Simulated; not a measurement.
**BAs and the effect of the strain (εxy = 0.5 s)**

```xyz
2
Lattice="0.0000 2.3885 2.3885 2.3885 0.0000 2.3885 2.3885 2.3885 0.0000" Properties=species:S:1:pos:R:3 pbc="T T T"
As    3.5827    3.5827    3.5827
B     0.0000    0.0000    0.0000
```

Kept alike: task band structure; functional PBEsol; k mesh 8 × 8 × 8; occupations fermi-dirac, width 0.05 eV; no spin polarisation. Program: an electronic-structure code, built-in PAW, cutoff 420 eV. The mesh is that of the run's cell of 2 atoms. No spin-orbit coupling.

| s | band gap (eV) | stress xy (GPa) | free energy over the lowest row (meV/atom) |
| --- | --- | --- | --- |
| -0.02 | 1.042 | 3.34 | 2.83 |
| -0.01 | 1.070 | 1.67 | 0.71 |
| 0 | 1.086 | 0.00 | 0.00 |
| 0.01 | 1.070 | -1.67 | 0.71 |
| 0.02 | 1.042 | -3.34 | 2.83 |

Stress is positive in compression, with a Pulay correction for the finite cutoff. The cell shown is the unstrained one; x, y and z are its Cartesian axes; atoms keep their fractions. Spin-orbit coupling, left out here, moves the band edges of heavy atoms and can close or invert small gaps. Shear stress takes the same sign, opposite to σ = Cε, so its slope is minus the stiffness. Gaps are the smaller of the mesh's and the band path's. All rows use potentials made for PBE.

The band gap runs from 1.042 (-0.02; 0.02) to 1.086 eV (0). The stress xy falls from 3.34 to -3.34 GPa between -0.02 and 0.02. A parabola through the five rows nearest s = 0 has a slope of -167 GPa per unit of s at s = 0, so the stiffness that links it to this strain is about 167 GPa; the fractions stay fixed. The free energy is lowest at 0, and 2.83 meV an atom higher at -0.02; 0.02.

Run times: 5 timed runs behind this (PBEsol band structure; inputs of 2 atoms) needed 3.4 to 12 s of wall time each (median 9 s), on one thread of Intel Xeon at 2.3 GHz. Launch command: `dft run input.yaml --threads 1 --pin off --max-ram 3584MiB --backend cpu --events-out ev --progress --plain --runs-dir out`. The hosts were shared, so the times are rough. The program was a development build.
